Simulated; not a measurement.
MgF2 (nearly rutile, in an orthorhombic cell of space group Pnnm, No. 58) under volume change, PBEsol (plane waves, PAW), shape and atoms relaxed at each volume.

```csv
V (Å³/atom),E − E(relaxed) (meV/atom),P (GPa),gap on the k-mesh (eV)
9.997,32.1,11.35,7.53
10.326,13.4,6.92,7.31
10.656,[?],[?],[?]
10.985,0.0,-0.02,6.89
11.315,2.9,-2.72,6.70
11.644,10.9,-4.98,6.53
11.974,[?],[?],[?]
```

What belongs in the gaps?


- 10.656, E − E(relaxed) (meV/atom): 3.1
- 10.656, P (GPa): 3.17
- 10.656, gap on the k-mesh (eV): 7.09
- 11.974, E − E(relaxed) (meV/atom): 23.1
- 11.974, P (GPa): -6.87
- 11.974, gap on the k-mesh (eV): 6.37

What does a third-order Birch–Murnaghan fit give for V₀, B₀ and B′?

V₀ = 10.98 Å³/atom, B₀ = 97.2 GPa, B′ = 4.6.

How does the gap respond to pressure near equilibrium?

dE_g/d ln V ≈ -6.4 eV, so dE_g/dP = −(dE_g/d ln V)/B₀ ≈ 66 meV/GPa (for the gap sampled on this mesh).

The relaxed cell has a = 4.638 Å and b = 4.640 Å, so it is almost the tetragonal rutile structure (P4_2/mnm), of which Pnnm is a subgroup.

Potentials: the later of the program's two PAW sets.
